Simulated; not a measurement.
ScCuS$_{2}$:
```yaml
crystal:
  lattice:
    - [3.75378, 0.00000, 0.00000]
    - [-1.87689, 3.25087, 0.00000]
    - [0.00000, 0.00000, 6.01736]
  atoms:
    - { symbol: S, position: [0.33333, 0.66667, 0.77899] }
    - { symbol: S, position: [0.66667, 0.33333, 0.26107] }
    - { symbol: Cu, position: [0.33333, 0.66667, 0.40017] }
    - { symbol: Sc, position: [0.00000, 0.00000, 0.00257] }
```

This is the PBE-relaxed structure. Tensor components refer to the Cartesian frame of this cell.

**Question.** All from plane-wave PAW PBE, unless another level is named. Predict the band gap.

**Answer.** 0.88 eV (indirect).

**Question.** Next, the electron effective mass?

**Answer.** 0.51, 0.60, 3.7 mₑ (principal values).

**Question.** What about the hole effective mass, band 2 of 2 at the edge?

**Answer.** 0.30 along x, 0.96 along z (mₑ).

Space group P3m1. The workflow started from an entry of the Crystallography Open Database (COD). Whether it is the stable phase at ambient conditions was not checked. The PBE relaxation kept the symmetry of its start; whether a distortion lowers the energy is not shown. The run is not spin-polarised.

Potentials: the later of the program's two PAW sets.
